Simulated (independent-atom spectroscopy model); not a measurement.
# Photoelectron survey of ZnI₂O₆

Material: ZnI₂O₆, density 5.228 g/cm³ (from a DFT-relaxed cell). Simulated survey. Each area is atoms × Dirac-Hartree-Slater cross section × dipole angular factor (unpolarised light) × TPP-2M mean free path, with flat transmission and tabulated elemental binding energies, so there are no chemical shifts. The TPP-2M gap parameter is set to 0, which shortens the paths if the solid is an insulator. Listed are full shells bound by more than 14 eV, with kinetic energy above 150 eV and area above 1 % of the strongest (a doublet is listed only if both partners pass the cuts on binding and kinetic energy, and then whole if its stronger partner passes 1 %); Auger lines and the 2s levels of N, O and F are left out, and shallow levels are bands in real solids.

Input settings:

```yaml
task: "xps"
elements: ["Zn", "I", "O"]
counts: [1, 2, 6]
density: 5.228   # g/cm^3
photon_energy: 1486.7   # eV
source_analyser_angle: 60   # deg
valence_electrons: 62
tpp_gap_parameter: 0.0   # eV
```

Conditions: photon energy 1486.7 eV, 60° between source and analyser.

Peaks as binding energy (eV) (assignment, relative intensity): 48.9 (I 4d5/2, 18.4), 50.6 (I 4d3/2, 12.8), 88.6 (Zn 3p3/2, 7.0), 91.4 (Zn 3p1/2, 3.7), 123.0 (I 4p, 24.8), 139.8 (Zn 3s, 3.9), 186.0 (I 4s, 7.0), 532.0 (O 1s, 50.5), 619.3 (I 3d5/2, 100.0), 630.8 (I 3d3/2, 68.5), 875.0 (I 3p3/2, 43.6), 931.0 (I 3p1/2, 19.3), 1021.8 (Zn 2p3/2, 31.5), 1044.9 (Zn 2p1/2, 15.7), 1072.0 (I 3s, 11.7), 1196.2 (Zn 2s, 7.5).

Q: How do the shares of the listed intensity compare with the atomic fractions?

A: I: 71.9 % of the intensity, 22.2 % of the atoms; Zn: 16.3 % of the intensity, 11.1 % of the atoms; O: 11.9 % of the intensity, 66.7 % of the atoms. Subshell cross sections and mean free paths differ from peak to peak.
